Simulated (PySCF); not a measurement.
## Data sheet of C5H4O2 (SMILES C=C1OC=CC1=O)

**Molecular properties.** Dipole moment: 2.94 D (PBE/def2-TZVP, PySCF) [1]. Dipole moment: 3.05 D (PBE0/def2-TZVP, PySCF) [1]. Highest occupied level: -5.84 eV (PBE/def2-TZVP, PySCF) [1]. Highest occupied level: -7.28 eV (PBE0/def2-TZVP, PySCF) [1]. Mean static polarisability: 64.9 bohr³ (PBE/def2-TZVP, PySCF) [1]. Mean static polarisability: 63.3 bohr³ (PBE0/def2-TZVP, PySCF) [1]. Orbital gap: 2.67 eV (PBE/def2-TZVP, PySCF) [1]. Orbital gap: 4.99 eV (PBE0/def2-TZVP, PySCF) [1].

[1] gas phase, geometry B3LYP-D3(BJ)/def2-SVP.

Each value carries the errors of the level beside it; levels differ from row to row.
